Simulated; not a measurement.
# Computed properties of TaMo

TaMo:
```cif
data_Mo4Ta4
_chemical_formula_sum 'Ta4 Mo4'
_space_group_name_H-M_alt 'Fm-3m'
_space_group_IT_number 225
_space_group_name_Hall '-F 4 2 3'
_cell_length_a 5.27667
_cell_length_b 5.27667
_cell_length_c 5.27667
_cell_angle_alpha 90.000
_cell_angle_beta 90.000
_cell_angle_gamma 90.000
loop_
_atom_site_label
_atom_site_type_symbol
_atom_site_symmetry_multiplicity
_atom_site_Wyckoff_symbol
_atom_site_fract_x
_atom_site_fract_y
_atom_site_fract_z
_atom_site_occupancy
Ta1 Ta 4 a 0.00000 0.00000 0.00000 1
Mo1 Mo 4 b 0.50000 0.50000 0.50000 1
```
(The calculation used a cell of 2 atoms; values per cell refer to that cell.)

Space group Fm-3m (No. 225), rock salt; conventional cell a = 5.2767 Å, b = 5.2767 Å, c = 5.2767 Å, α = 90.00°, β = 90.00°, γ = 90.00°.

Method: PBEsol in a plane-wave PAW code. Geometry: relaxed at this level of theory. Other levels are named where they apply.

**Cell and energy**

- Volume per atom = 18.36 Å³
- Density = 12.52 g/cm³
- Formation energy from the elements (no fitted shifts) = 1.06 eV/atom

**Electronic structure**

- Electronic character = metallic (no gap)
- Density of states at the Fermi level = 0.70 states/eV per atom (mean over ±0.08 eV)
- Gap with spin–orbit coupling = none (metallic)

**Mechanics**

* **Bulk modulus (Birch–Murnaghan fit)**: 180 GPa
* **Pressure derivative B′**: 3.8
* **Elastic constants (relaxed ions, GPa)**: C11 = 444, C12 = 47.7, C44 = -117
* **Mechanical stability**: unstable (C has a negative eigenvalue)

**Phonons**

- Highest zone-centre frequency: 242 cm⁻¹
- Zone-centre stability: no imaginary mode at Γ

The start of the workflow was typed in or built on a structure type; neither database checked (COD, Materials Project) lists it. Its standing as an ambient phase is unchecked. The PBEsol relaxation kept the symmetry of its start. The run is not spin-polarised. Its formation energy is positive at this level, so the cell may be metastable or incomplete. As this level gives no gap, shear constants depend on the k-mesh and smearing (Fermi–Dirac, 0.1 eV here). As this level gives no gap, phonon frequencies hold no LO–TO term and depend on the k-mesh and smearing (Fermi–Dirac, 0.1 eV here). The references are the lowest solids computed at this level, not always the standard phases. Scalar-relativistic: spin–orbit coupling is off unless named, which matters more the heavier the elements.

Potentials: the earlier of the program's two PAW sets. The files were generated under PBE; for other functionals the program regenerates the frozen cores, and for LDA and PBEsol the local potential too.
